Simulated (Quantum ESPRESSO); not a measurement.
```yaml
crystal:
  lattice:
    - [0.00000, 4.21892, 4.21892]
    - [4.21892, 0.00000, 4.21892]
    - [4.21892, 4.21892, 0.00000]
  atoms:
    - { symbol: Ca, position: [0.00000, 0.00000, 0.00000] }
    - { symbol: Sn, position: [0.50000, 0.50000, 0.50000] }
    - { symbol: F, position: [0.73394, 0.73394, 0.26606] }
    - { symbol: F, position: [0.26606, 0.26606, 0.73394] }
    - { symbol: F, position: [0.26606, 0.73394, 0.73394] }
    - { symbol: F, position: [0.73394, 0.26606, 0.26606] }
    - { symbol: F, position: [0.73394, 0.26606, 0.73394] }
    - { symbol: F, position: [0.26606, 0.73394, 0.26606] }
```
The cell comes from the Materials Project (a computed structure). It is CaSnF6 in Fm-3m; whether this form has been observed was not checked. Stability against distortions was not tested. Forces on the atoms reach 0.20 eV/Å at this level.

A lattice sum over point charges, one formal value an element (Ca +2, Sn +4, F -1), with no Sternheimer factor, costs far less than a self-consistent run. Taken along the main axis of each site's self-consistent tensor, it gives:

| site | V along that axis, point charges (a.u.) |
|---|---|
| F (atoms 3, 4, 5, 6, 7, 8) | 0.178 |

How do the values of PBE PAW (JTH datasets; density from pw.x of a modified build of Quantum ESPRESSO, gradients reconstructed from it by a script) compare?


| site | Vzz, PAW (a.u.) | PAW over point charges |
|---|---|---|
| F | 1.326 | 7.5 |
  Cores are frozen. Against all-electron runs on small test molecules, this scheme's |Vzz| missed by −6 to +4 % (−29 % in KF) on F.
